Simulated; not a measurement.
A trial structure of ZrH3 was built thus: perovskite family, tilts a0a0c+ (P4/mbm, No. 127) (A site vacant; B site Zr; X site H). Its size is a rough estimate.

```cif
data_structure
_symmetry_space_group_name_H-M 'P4/mbm'
_symmetry_Int_Tables_number 127
_cell_length_a 5.9021
_cell_length_b 5.9021
_cell_length_c 4.1734
_cell_angle_alpha 90.000
_cell_angle_beta 90.000
_cell_angle_gamma 90.000
_cell_volume 145.38
loop_
_atom_site_label
_atom_site_type_symbol
_atom_site_symmetry_multiplicity
_atom_site_Wyckoff_symbol
_atom_site_fract_x
_atom_site_fract_y
_atom_site_fract_z
_atom_site_occupancy
Zr1 Zr 2 a 0.50000 0.50000 0.00000 1
H1 H 4 g 0.78407 0.28407 0.00000 1
H2 H 2 b 0.50000 0.50000 0.50000 1
```

Level of theory: DFT PBE, scalar-relativistic, plane waves, PAW. Cutoff 420 eV, Gaussian smearing, Γ-centred meshes. Cell and atoms relax first on a coarse mesh and then on a finer one. In between, the cell is made exact in the group found at 0.06 Å. In metals the finer mesh still leaves noise of several meV/atom or more. The steps can't lower the symmetry of their start. No spin polarisation.

A guess keeps its type if space group and coordination stay and the shape of the cell changes little (axis ratios within about 15 %, angles within 6°); the volume may change.

**Question.** Will the relaxed cell still be of the starting type?

**Answer.** It keeps its type. The symmetry stays P4/mbm (No. 127). The volume per atom shrinks by 26.7 %, from 18.2 to 13.3 Å³. The shortest distance goes from 2.09 Å (Zr–H) to 1.94 Å (Zr–H). The ratio c/a of the conventional cell changes by a factor of 1.05. Counting neighbours within 15 % of an atom's shortest distance, the start has H 2, Zr 6 and the end H 2, Zr 6.

The last run used an 8×8×10 mesh (in the run's order of axes) for its 8-atom cell and Gaussian smearing of 0.10 eV. The cell is a metal run without spin; a magnetic state may lie lower. Symmetry constrained the relaxation, so the result can be a saddle point.

Wall time of the runs with 8 atoms in the input, where recorded: PBE single point (2 runs), 1.8 to 5.4 s each; PBE cell relaxation (2 runs), 13 to 24 s each. They ran on one thread of Intel Xeon 6975P-C (Granite Rapids). Launch command: `dft run input.yaml --threads 1 --pin off --max-ram 2048MiB --backend cpu --events-out ev --progress --plain --runs-dir out`. The times give a sense of scale, and aren't a controlled comparison. The hosts were shared, and the program was a development build.
